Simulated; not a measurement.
A starting guess for Yb:

```
CELL_PARAMETERS angstrom
      0.00000     2.74500     2.74500
      2.74500     0.00000     2.74500
      2.74500     2.74500     0.00000
ATOMIC_POSITIONS crystal
  Yb 0.00000 0.00000 0.00000
```
Starting moments (μB, in the order of the atoms Yb): 1.0.

Question: What pressure does plane-wave PAW PBE find here?

Answer: -2.2 GPa.

Question: Cell and atoms are relaxed under the start's symmetry. What changes?

Answer: The volume shrinks by 13.9 % and the energy changes by -45 meV/atom; space group Fm-3m. Structure at the end of this first relaxation, on a coarse k-mesh:
```
CELL_PARAMETERS angstrom
      0.00000     2.61163     2.61163
      2.61163     0.00000     2.61163
      2.61163     2.61163     0.00000
ATOMIC_POSITIONS crystal
  Yb 0.00000 0.00000 0.00000
```

The cell was relaxed with PBE under the symmetry of its start. The workflow began spin-polarised and lost its moments. The 4f shell is in the valence. No Hubbard U is applied. Scalar-relativistic: spin–orbit coupling is off unless named, which matters more the heavier the elements.

Potentials: the later of the program's two PAW sets.
